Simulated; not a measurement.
Input:

NiS2 (space group Pa-3)

```
CELL_PARAMETERS angstrom
      5.51876     0.00000     0.00000
      0.00000     5.51876     0.00000
      0.00000     0.00000     5.51876
ATOMIC_POSITIONS crystal
  Ni 0.50000 0.50000 0.00000
  Ni 0.50000 0.00000 0.50000
  Ni 0.00000 0.00000 0.00000
  Ni 0.00000 0.50000 0.50000
  S  0.60960 0.60960 0.60960
  S  0.39040 0.39040 0.39040
  S  0.39040 0.10960 0.89040
  S  0.60960 0.89040 0.10960
  S  0.89040 0.10960 0.60960
  S  0.10960 0.89040 0.39040
  S  0.10960 0.60960 0.89040
  S  0.89040 0.39040 0.10960
```

The volume is varied about the relaxed value V₀ at fixed cell shape. The atoms relax within the cell's symmetry.

These are PBEsol (plane waves to 420 eV, PAW, scalar-relativistic) values and carry that method's errors. k mesh 7×7×7 (Γ-centred), Fermi-Dirac smearing 0.05 eV. Energies are smeared free energies. Stress and pressure are positive under compression. NiS2 is run without spin polarisation, as a non-magnetic metal; the real compound is an insulator that orders antiferromagnetically at low temperature, so the cell and stiffness here are those of the non-magnetic state. NiS2 was relaxed with its symmetry unable to fall. The relaxation of NiS2 began in Pbca and ended in this group. ΔE is measured from the relaxed starting cell.

The scan covers V/V₀ from 0.840 to 1.160 in 13 points.

Question: What is the fitted pressure derivative B₀′?

Answer: 4.4.

Question: What bulk modulus B₀ follows from a third-order Birch-Murnaghan fit?

Answer: 123 GPa.

(Under strain, the slope of the energy per volume gives the stress and its curvature an elastic modulus.)
